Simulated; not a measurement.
Q: Monolayer TaGeN4Si (Janus MA2Z4-type, P3m1 in the vacuum cell, 7 atoms) is relaxed with PBE (plane waves, PAW). What in-plane lattice and thickness result?

A: a = 3.021 Å; 7.20 Å between the outermost nuclei.

Electronic character: metallic. Work function: 5.71 eV on the upper (Ge) side, 5.50 eV on the lower (Si) side. Step of the vacuum level across the layer: 0.22 eV. Gap with spin–orbit coupling: none.

The layer was typed in or built on a layer type; whether it exists free-standing was not checked. Symmetry was held in the PBE relaxation; its stability against distortions is not shown here. The workflow began spin-polarised and lost its moments. The result is non-magnetic. The cell computed holds only one Ta atom, so no antiferromagnetic order was within reach. Spin–orbit coupling is left out wherever it is not named.

Potentials: the later of the program's two PAW sets.
